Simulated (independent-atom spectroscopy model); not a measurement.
Sm₂CN₂O₂: electron backscattering and penetration

Material: Sm₂CN₂O₂, density 5.786 g/cm³ (from a DFT-relaxed cell). Monte Carlo simulation with 6000 electron tracks, free-atom Dirac elastic cross sections and the Joy-Luo stopping power; no straggling, secondaries or channelling.

Beam tilt 60° from the normal.

| beam (keV) | backscatter coefficient | mean exit energy / beam energy | depth holding 99 % of tracks (nm) | median deposition depth (nm) | radius holding 90 % of exits (nm) |
| --- | --- | --- | --- | --- | --- |
| 2 | 0.49 | 0.73 | 45 | 9.7 | 27 |
| 5 | 0.52 | 0.76 | 170 | 40 | 100 |
| 10 | 0.54 | 0.79 | 490 | 120 | 290 |

Run: 0.34 s of CPU time on 1 thread of Intel(R) Xeon(R) Processor @ 2.60GHz (shared host), peak memory 0.87 GiB.
